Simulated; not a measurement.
SiRu₂:
```cif
data_Ru4Si2
_chemical_formula_sum 'Ru4 Si2'
_space_group_name_H-M_alt 'P 1'
_space_group_IT_number 1
_cell_length_a 3.71211
_cell_length_b 3.71211
_cell_length_c 5.91397
_cell_angle_alpha 90.000
_cell_angle_beta 90.000
_cell_angle_gamma 90.000
loop_
_space_group_symop_operation_xyz
  'x, y, z'
loop_
_atom_site_label
_atom_site_type_symbol
_atom_site_fract_x
_atom_site_fract_y
_atom_site_fract_z
_atom_site_occupancy
Ru1 Ru 0.00000 0.00000 0.00000 1
Ru2 Ru 0.50000 0.50000 0.00000 1
Ru3 Ru 0.50000 0.00000 0.33524 1
Ru4 Ru 0.00000 0.50000 0.66476 1
Si1 Si 0.50000 0.00000 0.72619 1
Si2 Si 0.00000 0.50000 0.27381 1
```

This is the PBEsol-relaxed structure.

Task: All from plane-wave PAW PBEsol, unless another level is named. Estimate the electronic character.

Result: metallic (no gap).

Task: Next, the formation energy from the elements (no fitted shifts)?

Result: -0.25 eV/atom.

Task: Give the density of states at the Fermi level.

Result: 0.75 states/eV per atom (mean over ±0.08 eV).

Space group P4/nmm. A made-up cell: these elements were put on the sites of a structure type; neither database checked (COD, Materials Project) lists it. Its standing as an ambient phase is unchecked. The PBEsol relaxation kept the symmetry of its start; of distortions, only those at the zone centre were tested. No spin polarisation was allowed. The references are the lowest solids computed at this level, not always the standard phases. Spin–orbit coupling is left out wherever it is not named.

Potentials: the earlier of the program's two PAW sets. The files were generated under PBE; for other functionals the program regenerates the frozen cores, and for LDA and PBEsol the local potential too.
